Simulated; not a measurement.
MoP (P-6m2), relaxed and computed with several functionals (plane waves, PAW).

```csv
functional,a (Å),c (Å),V (Å³/atom),ΔH_f (eV/atom),B₀ by P(V) fit (GPa)
LDA,3.191,3.157,13.92,-0.78,241
PBEsol,(withheld),(withheld),(withheld),(withheld),(withheld)
PBE,3.241,3.194,14.53,-0.69,215
```

Task: Complete the blanks.

Result: 
- PBEsol, a (Å): 3.207
- PBEsol, c (Å): 3.174
- PBEsol, V (Å³/atom): 14.13
- PBEsol, ΔH_f (eV/atom): -0.76
- PBEsol, B₀ by P(V) fit (GPa): 233

All cells were relaxed under the symmetry of their starts (and spin orders); stability against distortions was not tested throughout. Named crystals with no word on spin ran without spin polarisation. Scalar-relativistic: spin–orbit coupling is off unless named, which matters more the heavier the elements.

Potentials: the earlier of the program's two PAW sets. The files were generated under PBE; for other functionals the program regenerates the frozen cores, and for LDA and PBEsol the local potential too.

The program is a plane-wave DFT code.

Formation energies count from the lowest solids of the elements computed at the same level, not from gases.
